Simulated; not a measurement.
Raman lines of transverse zone-centre modes from LDA (plane waves, PAW):

ω (cm⁻¹): 768 (m), 771 (vs), 801 (m)

Problem. Which of these materials gives this?
(A) WC, rock salt
(B) SiTe, P4/nmm (Si on 2c, Te on 2a)
(C) ZnS, wurtzite
(D) SiC, wurtzite

Solution. D, SiC, wurtzite

Space group P6_3mc (wurtzite). The cell was relaxed with LDA under the symmetry of its start.

Potentials: the earlier of the program's two PAW sets. The files were generated under PBE; for other functionals the program regenerates the frozen cores, and for LDA and PBEsol the local potential too.
